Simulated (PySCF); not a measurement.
# What different calculations give for CH5BF2O (SMILES CO.FBF; Lewis adduct of methanol and difluoroborane, bound through O→B)

```
quantity                         value                    level  conditions
--------------------------  ----------  -----------------------  ----------
dipole moment                   4.56 D     PBE/def2-TZVP, PySCF         [1]
dipole moment                   4.63 D  r2SCAN/def2-TZVP, PySCF         [1]
highest occupied level        -7.36 eV     PBE/def2-TZVP, PySCF         [1]
highest occupied level        -7.76 eV  r2SCAN/def2-TZVP, PySCF         [1]
mean static polarisability  36.5 bohr³     PBE/def2-TZVP, PySCF         [1]
mean static polarisability  35.1 bohr³  r2SCAN/def2-TZVP, PySCF         [1]
orbital gap                    6.63 eV     PBE/def2-TZVP, PySCF         [1]
orbital gap                    7.71 eV  r2SCAN/def2-TZVP, PySCF         [1]
```

[1] gas phase, geometry B3LYP-D3(BJ)/def2-SVP.

Levels differ between rows, so values are not all on one footing.
